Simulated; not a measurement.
BN:
```xyz
8
Lattice="2.5273 0.0000 0.0000 -1.2637 2.1887 0.0000 0.0000 0.0000 8.3088" Properties=species:S:1:pos:R:3 pbc="T T T"
B      0.0000     0.0000     8.3066
B      0.0000     0.0000     4.1522
B      1.2637     0.7296     6.2354
B      0.0000     1.4592     2.0810
N      0.0000     0.0000     6.7567
N      0.0000     0.0000     2.6023
N      1.2637     0.7296     4.6715
N      0.0000     1.4592     0.5171
```

x, y and z are the axes in which the lattice vectors are written.

**Question.** Give the high-frequency dielectric tensor and the Born effective charge tensors of the independent atoms from DFPT, DFT-LDA with PAW potentials.

**Answer.** 
ε∞:
```
4.56  0.00  0.00
0.00  4.56  0.00
0.00  0.00  4.66
```
Z* of atom 1 (B), rows: field, columns: displacement, in e:
```
1.85  0.00  0.00
0.00  1.85  0.00
0.00  0.00  1.93
```
Z* of atom 3 (B), rows: field, columns: displacement, in e:
```
1.84  0.00  0.00
0.00  1.84  0.00
0.00  0.00  1.85
```
Z* of atom 5 (N), rows: field, columns: displacement, in e:
```
-1.84   0.00   0.00
 0.00  -1.84   0.00
 0.00   0.00  -1.90
```
Z* of atom 7 (N), rows: field, columns: displacement, in e:
```
-1.85   0.00   0.00
 0.00  -1.85   0.00
 0.00   0.00  -1.88
```

Space group P6_3mc. The cell is a constructed one: a structure type filled with these elements. Its sites differ from those of the usual phase in this space group: another stacking or structure type. The cell was relaxed with LDA under the symmetry of its start; phonons on a q-mesh show no instability.

Potentials: the later of the program's two PAW sets.
